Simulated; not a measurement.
MgSe:
```yaml
crystal:
  lattice:
    - [4.22287, 0.00000, 0.00000]
    - [-2.11143, 3.65711, 0.00000]
    - [0.00000, 0.00000, 6.81467]
  atoms:
    - { symbol: Mg, position: [0.66667, 0.33333, 0.49813] }
    - { symbol: Mg, position: [0.33333, 0.66667, 0.99813] }
    - { symbol: Se, position: [0.66667, 0.33333, 0.87687] }
    - { symbol: Se, position: [0.33333, 0.66667, 0.37687] }
```

x, y and z are the axes in which the lattice vectors are written.

**Question.** Give the proper piezoelectric stress tensor with relaxed ions from plane-wave PAW r²SCAN.

**Answer.** In C/m², rows x, y, z, Voigt columns; mesh uncertainty up to 0.00.
```
 0.00   0.00   0.00   0.00  -0.15   0.00
 0.00   0.00   0.00  -0.15   0.00   0.00
-0.19  -0.19   0.44   0.00   0.00   0.00
```

The elastic tensor of the same run (GPa):

```json
[
 {"": "1", "1": "74.7", "2": "40.9", "3": "34.5", "4": "0.0", "5": "0.0", "6": "0.0"},
 {"": "2", "1": "40.9", "2": "74.7", "3": "34.5", "4": "0.0", "5": "0.0", "6": "0.0"},
 {"": "3", "1": "34.5", "2": "34.5", "3": "76.6", "4": "0.0", "5": "0.0", "6": "0.0"},
 {"": "4", "1": "0.0", "2": "0.0", "3": "0.0", "4": "15.9", "5": "0.0", "6": "0.0"},
 {"": "5", "1": "0.0", "2": "0.0", "3": "0.0", "4": "0.0", "5": "15.9", "6": "0.0"},
 {"": "6", "1": "0.0", "2": "0.0", "3": "0.0", "4": "0.0", "5": "0.0", "6": "16.9"}
]
```

**Question.** Convert to strain constants d = e·S.

**Answer.** In pC/N:
```
 0.0   0.0   0.0   0.0  -9.2   0.0
 0.0   0.0   0.0  -9.2   0.0   0.0
-4.6  -4.6   9.9   0.0   0.0   0.0
```

Space group P6_3mc (wurtzite). The first step of the workflow began from a Materials Project structure, measured or hypothetical; the Crystallography Open Database copy checked does not list it. COD files the formula under space group No. 225. Whether it is the stable phase at ambient conditions was not checked. The r²SCAN relaxation kept the symmetry of its start; whether a distortion lowers the energy is not shown. Signs of piezoelectric constants follow the polarity of the cell as given.

Potentials: the earlier of the program's two PAW sets.
